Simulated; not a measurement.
hypothetical Zn$_{2}$BiN$_{3}$ (space group Cmc2_1)

```
Zn2BiN3
1.0
    5.08390    -2.90993     0.00000
    5.08390     2.90993     0.00000
    0.00000     0.00000     5.51027
Zn Bi N
4 2 6
Direct
  0.65990   0.99267   0.70446
  0.34010   0.00733   0.20446
  0.00733   0.34010   0.70446
  0.99267   0.65990   0.20446
  0.68743   0.31257   0.19579
  0.31257   0.68743   0.69579
  0.67010   0.98214   0.07123
  0.32990   0.01786   0.57123
  0.01786   0.32990   0.07123
  0.98214   0.67010   0.57123
  0.67567   0.32433   0.59254
  0.32433   0.67567   0.09254
```

Two modes at Γ (DFPT: 145 cm⁻¹ and 144 cm⁻¹) are frozen in together at fixed cell: atom i moves by Q₁·u₁ + Q₂·u₂.

```json
[
 {"atom": "Zn1", "u₁": "(-0.294, 0.114, 0.949)", "u₂": "(0.483, 0.074, 0.873)"},
 {"atom": "Zn2", "u₁": "(-0.294, 0.114, -0.949)", "u₂": "(-0.483, -0.074, 0.873)"},
 {"atom": "Zn3", "u₁": "(-0.294, -0.114, -0.949)", "u₂": "(0.483, -0.074, -0.873)"},
 {"atom": "Zn4", "u₁": "(-0.294, -0.114, 0.949)", "u₂": "(-0.483, 0.074, -0.873)"},
 {"atom": "Bi5", "u₁": "(0.190, 0.000, 0.000)", "u₂": "(0.196, 0.000, 0.000)"},
 {"atom": "Bi6", "u₁": "(0.190, 0.000, 0.000)", "u₂": "(-0.196, 0.000, 0.000)"},
 {"atom": "N7", "u₁": "(0.070, -0.164, 0.488)", "u₂": "(-0.185, 0.366, 0.432)"},
 {"atom": "N8", "u₁": "(0.070, -0.164, -0.488)", "u₂": "(0.185, -0.366, 0.432)"},
 {"atom": "N9", "u₁": "(0.070, 0.164, -0.488)", "u₂": "(-0.185, -0.366, -0.432)"},
 {"atom": "N10", "u₁": "(0.070, 0.164, 0.488)", "u₂": "(0.185, 0.366, -0.432)"},
 {"atom": "N11", "u₁": "(-0.228, 0.000, 0.000)", "u₂": "(0.234, 0.000, 0.000)"},
 {"atom": "N12", "u₁": "(-0.228, 0.000, 0.000)", "u₂": "(-0.234, 0.000, 0.000)"}
]
```

The numbers are results of PBEsol (plane waves to 420 eV, PAW, scalar-relativistic), not measurements. k mesh 4×4×4 (Γ-centred), Fermi-Dirac smearing 0.05 eV. The energy includes the smearing's −TS. With partly filled bands, energies and forces of such displacements shift with the k mesh and the smearing. At this level Zn2BiN3 has a gap of only about 0.03 eV, less than the smearing width, so its band edges are partly filled. Spin-orbit coupling is left out, though Bi is heavy. Zn2BiN3 was placed on the given prototype; in this space group it isn't among the measured cells at hand, so it is a hypothetical phase, unless it forms under other conditions. Zn2BiN3 was relaxed with its symmetry unable to fall. ΔE is measured from the undisplaced structure. Axes are in Å.

```json
[
 {"ΔE (eV/cell)": "Q₂ = -0.090", "Q₁ = -0.090": "0.186", "Q₁ = -0.060": "…", "Q₁ = -0.030": "0.103", "Q₁ = 0.000": "…", "Q₁ = 0.030": "0.103", "Q₁ = 0.060": "…", "Q₁ = 0.090": "0.186"},
 {"ΔE (eV/cell)": "Q₂ = -0.060", "Q₁ = -0.090": "…", "Q₁ = -0.060": "0.082", "Q₁ = -0.030": "0.052", "Q₁ = 0.000": "0.041", "Q₁ = 0.030": "0.052", "Q₁ = 0.060": "0.082", "Q₁ = 0.090": "…"},
 {"ΔE (eV/cell)": "Q₂ = -0.030", "Q₁ = -0.090": "0.103", "Q₁ = -0.060": "0.051", "Q₁ = -0.030": "0.021", "Q₁ = 0.000": "0.010", "Q₁ = 0.030": "0.021", "Q₁ = 0.060": "0.051", "Q₁ = 0.090": "0.103"},
 {"ΔE (eV/cell)": "Q₂ = 0.000", "Q₁ = -0.090": "…", "Q₁ = -0.060": "0.041", "Q₁ = -0.030": "0.010", "Q₁ = 0.000": "0.000", "Q₁ = 0.030": "0.010", "Q₁ = 0.060": "0.041", "Q₁ = 0.090": "…"},
 {"ΔE (eV/cell)": "Q₂ = 0.030", "Q₁ = -0.090": "0.103", "Q₁ = -0.060": "0.051", "Q₁ = -0.030": "0.021", "Q₁ = 0.000": "0.010", "Q₁ = 0.030": "0.021", "Q₁ = 0.060": "0.051", "Q₁ = 0.090": "0.103"},
 {"ΔE (eV/cell)": "Q₂ = 0.060", "Q₁ = -0.090": "…", "Q₁ = -0.060": "0.082", "Q₁ = -0.030": "0.052", "Q₁ = 0.000": "0.041", "Q₁ = 0.030": "0.052", "Q₁ = 0.060": "0.082", "Q₁ = 0.090": "…"},
 {"ΔE (eV/cell)": "Q₂ = 0.090", "Q₁ = -0.090": "0.186", "Q₁ = -0.060": "…", "Q₁ = -0.030": "0.103", "Q₁ = 0.000": "…", "Q₁ = 0.030": "0.103", "Q₁ = 0.060": "…", "Q₁ = 0.090": "0.186"}
]
```

### Question
Fill in the missing entries.

### Answer

- Q₂ = -0.090, Q₁ = -0.060: 0.134
- Q₂ = -0.090, Q₁ = 0.000: 0.093
- Q₂ = -0.090, Q₁ = 0.060: 0.134
- Q₂ = -0.060, Q₁ = -0.090: 0.134
- Q₂ = -0.060, Q₁ = 0.090: 0.134
- Q₂ = 0.000, Q₁ = -0.090: 0.093
- Q₂ = 0.000, Q₁ = 0.090: 0.093
- Q₂ = 0.060, Q₁ = -0.090: 0.134
- Q₂ = 0.060, Q₁ = 0.090: 0.134
- Q₂ = 0.090, Q₁ = -0.060: 0.134
- Q₂ = 0.090, Q₁ = 0.000: 0.093
- Q₂ = 0.090, Q₁ = 0.060: 0.134

(A displaced cell: forces are minus the slopes of the energy, force constants its curvatures, and phonons follow from these.)
